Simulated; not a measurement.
ZnGeP₂:
```cif
data_Ge2P4Zn2
_chemical_formula_sum 'Ge2 Zn2 P4'
_space_group_name_H-M_alt 'P 1'
_space_group_IT_number 1
_cell_length_a 6.62064
_cell_length_b 6.62064
_cell_length_c 6.62064
_cell_angle_alpha 131.161
_cell_angle_beta 131.161
_cell_angle_gamma 71.557
loop_
_space_group_symop_operation_xyz
  'x, y, z'
loop_
_atom_site_label
_atom_site_type_symbol
_atom_site_fract_x
_atom_site_fract_y
_atom_site_fract_z
_atom_site_occupancy
Ge1 Ge 0.50000 0.50000 0.00000 1
Ge2 Ge 0.25000 0.75000 0.50000 1
Zn1 Zn 0.00000 0.00000 0.00000 1
Zn2 Zn 0.75000 0.25000 0.50000 1
P1 P 0.37500 0.38244 0.50744 1
P2 P 0.61756 0.12500 0.99256 1
P3 P 0.87500 0.86756 0.49256 1
P4 P 0.13244 0.62500 0.00744 1
```

This is the HSE06-relaxed structure.

Q: All from HSE06 (plane waves, PAW), unless another level is named. Estimate the band gap.

A: 1.93 eV (indirect).

Q: Predict the smallest direct gap on the standard path.

A: 2.06 eV.

Q: Give the conduction-band minimum.

A: on the M–S line, 37 % of the way from M (4 equivalent valleys).

Space group I-42d (chalcopyrite). Symmetry was held in the HSE06 relaxation. The hybrid was solved on a coarse mesh, the path and, where they were found, the r²SCAN edge points; its band edges are the extreme levels among these. Spin–orbit coupling is left out wherever it is not named.

Potentials: the later of the program's two PAW sets.
